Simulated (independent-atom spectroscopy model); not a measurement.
Simulated microprobe data: single-scattering Monte Carlo (8000 tracks, Dirac elastic cross sections, Joy-Luo stopping), k-ratios against notional pure-element standards, absorption on the way out, no fluorescence or Coster-Kronig feeding. H to Be give no line.

Q: At 25 keV and take-off angle 40° a compound of density 6.651 g/cm³ gives the k-ratios Tb Lα 0.739, Si Kα 0.0732. It holds only these elements. What is its simplest formula?

A: The composition follows by iterating the matrix correction: Tb₂Si₃, with mass fractions Tb 79.0 %, Si 21.0 %. The matrix corrections, mass fraction over k-ratio, are Tb 1.07, Si 2.86; the escaping fractions of the generated X-rays are Tb 0.90, Si 0.23.

Run: 1.1 s of CPU time on 1 thread of Intel(R) Xeon(R) Processor @ 2.60GHz (shared host), peak memory 0.87 GiB. The time includes the standards where they had not yet been cached.
